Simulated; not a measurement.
# From formation energies to a reaction energy: Y2Al3N5

Computed with DFT PBE, scalar-relativistic, plane waves, PAW. All cells share a 420 eV cutoff and Γ-centred k meshes spaced at most about 0.3 Å⁻¹ (2π included). No spin polarisation.

Energies over the elements count from the elements' standard structures at the same level (N₂ as a molecule), with no fitted energy shifts.

These are static total energies at zero pressure.

A trial structure of Y2Al3N5 (reached from: Y and Al ordered on rock salt sites; relaxed: space group R-3m (No. 166), a = 3.143 Å, c = 38.441 Å) has a formation energy of -1.126 eV/atom. At its composition the lowest mixture among the elements and 11 reference phases computed alike (others may be missing) consists of these:

| phase | source | ΔE_f (eV/atom) |
| --- | --- | --- |
| AlN (P6_3mc) | COD | -1.368 |
| YN (Fm-3m) | textbook type | -1.699 |

Problem. Write the balanced decomposition and find its energy per atom, per formula unit and per mole of formula units.

Solution. Balancing Y, Al and N gives Y2Al3N5 → 3 AlN + 2 YN. The left side holds 10 atoms, and the products take 6/10 (AlN) and 4/10 (YN) of them. The mixture therefore lies at 6/10 × (-1.368) + 4/10 × (-1.699) = -1.500 eV/atom. The reaction energy is -1.500 − (-1.126) = -0.374 eV/atom. Times 10 atoms that is -3.740 eV per Y2Al3N5, and times 96.485 it is -361 kJ per mole of Y2Al3N5. Decomposition is downhill, so the trial structure is unstable against this mixture.
